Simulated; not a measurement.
Bi:
```xyz
2
Lattice="2.2664 1.3085 3.8864 -2.2664 1.3085 3.8864 0.0000 -2.6170 3.8864" Properties=species:S:1:pos:R:3 pbc="T T T"
Bi     0.0000     0.0000     2.7639
Bi     0.0000     0.0000     8.8952
```

Relaxed with PBE+D3(BJ). Special points in fractions of this cell's reciprocal vectors: Γ (0.000, 0.000, 0.000); T (0.500, 0.500, 0.500); H2 (0.758, 0.242, 0.500); H0 (0.500, -0.242, 0.242); L (0.500, 0.000, 0.000); S0 (0.371, -0.371, 0.000); S2 (0.629, 0.000, 0.371); F (0.500, 0.000, 0.500).

Q: List the band energies nearest the Fermi level at these points for the unnamed program at the PBE+D3(BJ) level (PAW).

A: In eV from the Fermi level; about four levels below and three above (degenerate sets whole), none deeper than 8.9 eV; points with the same levels are listed once.

```json
[
 {"k": "Γ", "below": "-7.40 -1.52 -1.25 -1.25", "above": "2.74 3.03 3.03"},
 {"k": "T", "below": "-0.81 -0.53 -0.53", "above": "0.51 0.51 0.55"},
 {"k": "H2", "below": "-4.18 -4.12 -0.31", "above": "0.66 5.11 5.12"},
 {"k": "L", "below": "-1.15 -1.02 -0.26 -0.26", "above": "0.36 0.77 7.71"},
 {"k": "S0", "below": "-4.49 -2.55 -2.53", "above": "3.06 3.15 4.63"},
 {"k": "F", "below": "-4.84 -3.12 -2.98", "above": "2.46 5.01 5.36"}
]
```

Space group R-3m (A7 (α-As type)). The cell was relaxed with PBE+D3(BJ) under the symmetry of its start. The pairwise dispersion correction was not fitted to metals. The Fermi level of a semimetal is unsure by some 0.05 eV on such meshes. Spin–orbit coupling is left out wherever it is not named.

Potentials: the later of the program's two PAW sets.
